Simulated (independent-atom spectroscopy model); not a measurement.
**X-ray reflectivity of Be / Rh / Al₂O₃**

Model calculation of the specular X-ray reflectivity by Parratt recursion with Névot-Croce roughness and Henke factors; no beam divergence or background; θ is the grazing angle of incidence, not 2θ. Photon energy 8047.8 eV; layers from the top.

| layer | density (g/cm³) | thickness (nm) | roughness of its top (nm) |
| --- | --- | --- | --- |
| Be | 1.76 | 2.78 | 0.89 |
| Rh | 11.22 | 33.2 | 0.56 |
| Al₂O₃ | 3.95 | substrate | 0.89 |

(θ (°), log₁₀ R): (0.080, -0.01), (0.110, -0.01), (0.140, -0.02), (0.170, -0.02), (0.200, -0.03), (0.230, -0.03), (0.260, -0.04), (0.290, -0.05), (0.320, -0.06), (0.350, -0.08), (0.380, -0.10), (0.410, -0.14), (0.440, -0.24), (0.470, -0.58), (0.500, -0.79), (0.530, -1.26), (0.560, -1.15), (0.590, -1.60), (0.620, -1.74), (0.650, -1.57), (0.680, -2.00), (0.710, -2.30), (0.740, -1.95), (0.770, -2.12), (0.800, -2.74), (0.830, -2.49), (0.860, -2.30), (0.890, -2.59), (0.920, -3.12), (0.950, -2.73), (0.980, -2.61), (1.010, -2.92), (1.040, -3.35), (1.070, -3.00), (1.100, -2.90), (1.130, -3.17), (1.160, -3.55), (1.190, -3.27), (1.220, -3.16), (1.250, -3.38), (1.280, -3.73), (1.310, -3.55), (1.340, -3.42), (1.370, -3.59), (1.400, -3.91), (1.430, -3.83), (1.460, -3.69), (1.490, -3.80), (1.520, -4.09), (1.550, -4.12), (1.580, -3.98), (1.610, -4.04), (1.640, -4.28), (1.670, -4.39), (1.700, -4.28), (1.730, -4.29), (1.760, -4.48), (1.790, -4.64), (1.820, -4.58), (1.850, -4.55)

The reflectivity stays below one half from 0.47° on. Away from its ends the grid shows 12 minima deeper than 0.02 in log₁₀ R, and log₁₀ R is -4.6 at 1.85°.
